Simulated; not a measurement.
BaCuTeF in space group P4/nmm (No. 129; Ba on 2c, Cu on 2a, Te on 2c, F on 2b) at seven volumes, PBEsol (plane waves, PAW), shape and atoms relaxed at each. One row is withheld.

| V (Å³/atom) | P (GPa) | gap on the k-mesh (eV) |
|---|---|---|
| 20.048 | 6.08 | 0.64 |
| 20.709 | 3.72 | 0.72 |
| 21.370 | ? | ? |
| 22.031 | 0.00 | 0.85 |
| 22.692 | -1.46 | 0.89 |
| 23.353 | -2.69 | 0.92 |
| 24.014 | -3.73 | 0.95 |

Q: Fit the shown pressures and predict the withheld one.

A: Third-order Birch–Murnaghan: P = (3/2)B₀(x^(7/2) − x^(5/2))[1 + (3/4)(B′ − 4)(x − 1)] with x = (V₀/V)^(2/3). Least squares on the six rows gives V₀ = 22.030 Å³/atom, B₀ = 52.38 GPa, B′ = 4.42. At V = 21.370, x = 1.0205 and P = 1.70 GPa. The run itself gave 1.71 GPa.

Q: Do the same for the gap.

A: A parabola in y = ln(V/V₀) gives E_g = 0.85 + (1.7)y + (-6)y² eV; at y = -0.0304 that is 0.79 eV. The run gave 0.79 eV.

The workflow started from a Materials Project entry (that database holds measured and hypothetical structures alike); the Crystallography Open Database copy checked does not list it. Its standing as an ambient phase is unchecked. The PBEsol relaxation kept the symmetry of its start; phonons show weakly imaginary modes. The run is not spin-polarised. No Hubbard U is applied. Scalar-relativistic: spin–orbit coupling is off unless named, which matters more the heavier the elements.

Potentials: the earlier of the program's two PAW sets. The files were generated under PBE; for other functionals the program regenerates the frozen cores, and for LDA and PBEsol the local potential too.
